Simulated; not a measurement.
Input, command and steps of a relaxation.

```yaml
crystal:
  lattice:
    - [5.7282831679, 0.0, 0.0]
    - [0.0, 5.7282831679, 0.0]
    - [0.0, 0.0, 5.7282831679]
  atoms:
    - { symbol: Hf, position: [0.25, 0.25, 0.25] }
    - { symbol: Hf, position: [0.25, 0.75, 0.75] }
    - { symbol: Hf, position: [0.75, 0.75, 0.25] }
    - { symbol: Hf, position: [0.75, 0.25, 0.75] }
    - { symbol: Ga, position: [0.0, 0.5, 0.5] }
    - { symbol: Ga, position: [0.0, 0.5, 0.0] }
    - { symbol: Ga, position: [0.5, 0.0, 0.5] }
    - { symbol: Ga, position: [0.0, 0.0, 0.5] }
    - { symbol: Ga, position: [0.5, 0.0, 0.0] }
    - { symbol: Ga, position: [0.5, 0.5, 0.0] }
basis:
  ecutwfc: 420
kpoints:
  mp_grid: { grid: [4, 4, 4] }
hamiltonian:
  xc: pbe
scf:
  occupations: { method: gaussian, width: 0.1 }
  lower_state_search: "off"
output:
  forces: true
  stress: true
  eigenvalues: true
relax:
  adjacent_minimum: "off"
  f_tol: 0.04
  max_steps: 70
  cell: { stress_tol: 0.4 }
```

```bash
dft run input.yaml --threads 1 --pin off --max-ram 2560MiB --backend cpu --events-out ev --progress --plain --runs-dir out
```

All numbers below come from an electronic-structure code, DFT PBE, scalar-relativistic, plane waves, PAW.

Of 6 frames 6 are shown, positions in Å and forces in eV/Å; the SCF threshold varies from step to step. The basis is chosen afresh for the last frame, the zero of the energies, and at times for earlier ones too; energy and pressure step there, also at an unchanged geometry. Here that happened at step 6 (-5 meV/atom, 0.4 GPa); the frames before carry an error of that size.

```xyz
10
Lattice="5.7283 0.0000 0.0000 0.0000 5.7283 0.0000 0.0000 0.0000 5.7283" Properties=species:S:1:pos:R:3:forces:R:3 pbc="T T T" step=1 free_energy_over_end_meV_per_atom=457.74 pressure_GPa=30.94
Hf    1.4321    1.4321    1.4321    0.0000    0.0000    0.0000
Hf    1.4321    4.2962    4.2962    0.0000    0.0000    0.0000
Hf    4.2962    4.2962    1.4321    0.0000    0.0000    0.0000
Hf    4.2962    1.4321    4.2962    0.0000    0.0000    0.0000
Ga    0.0000    2.8641    2.8641    0.0000    0.0000    0.0000
Ga    0.0000    2.8641    0.0000    0.0000    0.0000    0.0000
Ga    2.8641    0.0000    2.8641    0.0000    0.0000    0.0000
Ga    0.0000    0.0000    2.8641    0.0000    0.0000    0.0000
Ga    2.8641    0.0000    0.0000    0.0000    0.0000    0.0000
Ga    2.8641    2.8641    0.0000    0.0000    0.0000    0.0000
10
Lattice="6.0075 0.0000 0.0000 0.0000 6.0075 0.0000 0.0000 0.0000 6.0075" Properties=species:S:1:pos:R:3:forces:R:3 pbc="T T T" step=2 free_energy_over_end_meV_per_atom=98.27 pressure_GPa=11.17
Hf    1.5019    1.5019    1.5019    0.0000    0.0000    0.0000
Hf    1.5019    4.5057    4.5057    0.0000    0.0000    0.0000
Hf    4.5057    4.5057    1.5019    0.0000    0.0000    0.0000
Hf    4.5057    1.5019    4.5057    0.0000    0.0000    0.0000
Ga    0.0000    3.0038    3.0038    0.0000    0.0000    0.0000
Ga    0.0000    3.0038    0.0000    0.0000    0.0000    0.0000
Ga    3.0038    0.0000    3.0038    0.0000    0.0000    0.0000
Ga    0.0000    0.0000    3.0038    0.0000    0.0000    0.0000
Ga    3.0038    0.0000    0.0000    0.0000    0.0000    0.0000
Ga    3.0038    3.0038    0.0000    0.0000    0.0000    0.0000
10
Lattice="6.1915 0.0000 0.0000 0.0000 6.1915 0.0000 0.0000 0.0000 6.1915" Properties=species:S:1:pos:R:3:forces:R:3 pbc="T T T" step=3 free_energy_over_end_meV_per_atom=12.51 pressure_GPa=2.85
Hf    1.5479    1.5479    1.5479    0.0000    0.0000    0.0000
Hf    1.5479    4.6436    4.6436    0.0000    0.0000    0.0000
Hf    4.6436    4.6436    1.5479    0.0000    0.0000    0.0000
Hf    4.6436    1.5479    4.6436    0.0000    0.0000    0.0000
Ga    0.0000    3.0957    3.0957    0.0000    0.0000    0.0000
Ga    0.0000    3.0957    0.0000    0.0000    0.0000    0.0000
Ga    3.0957    0.0000    3.0957    0.0000    0.0000    0.0000
Ga    0.0000    0.0000    3.0957    0.0000    0.0000    0.0000
Ga    3.0957    0.0000    0.0000    0.0000    0.0000    0.0000
Ga    3.0957    3.0957    0.0000    0.0000    0.0000    0.0000
10
Lattice="6.2888 0.0000 0.0000 0.0000 6.2888 0.0000 0.0000 0.0000 6.2888" Properties=species:S:1:pos:R:3:forces:R:3 pbc="T T T" step=4 free_energy_over_end_meV_per_atom=5.12 pressure_GPa=-0.58
Hf    1.5722    1.5722    1.5722    0.0000    0.0000    0.0000
Hf    1.5722    4.7166    4.7166    0.0000    0.0000    0.0000
Hf    4.7166    4.7166    1.5722    0.0000    0.0000    0.0000
Hf    4.7166    1.5722    4.7166    0.0000    0.0000    0.0000
Ga    0.0000    3.1444    3.1444    0.0000    0.0000    0.0000
Ga    0.0000    3.1444    0.0000    0.0000    0.0000    0.0000
Ga    3.1444    0.0000    3.1444    0.0000    0.0000    0.0000
Ga    0.0000    0.0000    3.1444    0.0000    0.0000    0.0000
Ga    3.1444    0.0000    0.0000    0.0000    0.0000    0.0000
Ga    3.1444    3.1444    0.0000    0.0000    0.0000    0.0000
10
Lattice="6.2711 0.0000 0.0000 0.0000 6.2711 0.0000 0.0000 0.0000 6.2711" Properties=species:S:1:pos:R:3:forces:R:3 pbc="T T T" step=5 free_energy_over_end_meV_per_atom=4.69 pressure_GPa=0.00
Hf    1.5678    1.5678    1.5678    0.0000    0.0000    0.0000
Hf    1.5678    4.7033    4.7033    0.0000    0.0000    0.0000
Hf    4.7033    4.7033    1.5678    0.0000    0.0000    0.0000
Hf    4.7033    1.5678    4.7033    0.0000    0.0000    0.0000
Ga    0.0000    3.1356    3.1356    0.0000    0.0000    0.0000
Ga    0.0000    3.1356    0.0000    0.0000    0.0000    0.0000
Ga    3.1356    0.0000    3.1356    0.0000    0.0000    0.0000
Ga    0.0000    0.0000    3.1356    0.0000    0.0000    0.0000
Ga    3.1356    0.0000    0.0000    0.0000    0.0000    0.0000
Ga    3.1356    3.1356    0.0000    0.0000    0.0000    0.0000
10
Lattice="6.2711 0.0000 0.0000 0.0000 6.2711 0.0000 0.0000 0.0000 6.2711" Properties=species:S:1:pos:R:3:forces:R:3 pbc="T T T" step=6 free_energy_over_end_meV_per_atom=0.00 pressure_GPa=0.39
Hf    1.5678    1.5678    1.5678    0.0000    0.0000    0.0000
Hf    1.5678    4.7033    4.7033    0.0000    0.0000    0.0000
Hf    4.7033    4.7033    1.5678    0.0000    0.0000    0.0000
Hf    4.7033    1.5678    4.7033    0.0000    0.0000    0.0000
Ga    0.0000    3.1356    3.1356    0.0000    0.0000    0.0000
Ga    0.0000    3.1356    0.0000    0.0000    0.0000    0.0000
Ga    3.1356    0.0000    3.1356    0.0000    0.0000    0.0000
Ga    0.0000    0.0000    3.1356    0.0000    0.0000    0.0000
Ga    3.1356    0.0000    0.0000    0.0000    0.0000    0.0000
Ga    3.1356    3.1356    0.0000    0.0000    0.0000    0.0000
```

The start puts this composition into another compound's structure type, which needn't suit it. The cell swells from 18.8 to 24.7 Å³ an atom, so the end can be far from any stable crystal. At the end the space group is Pn-3m (tolerance 0.05 Å).

Time: 97 s on 1 thread of Arm Neoverse V2, on a shared host, peak memory 0.62 GiB.

The k mesh is coarse. Spin–orbit coupling is left out, which can shift energies with elements as heavy as these.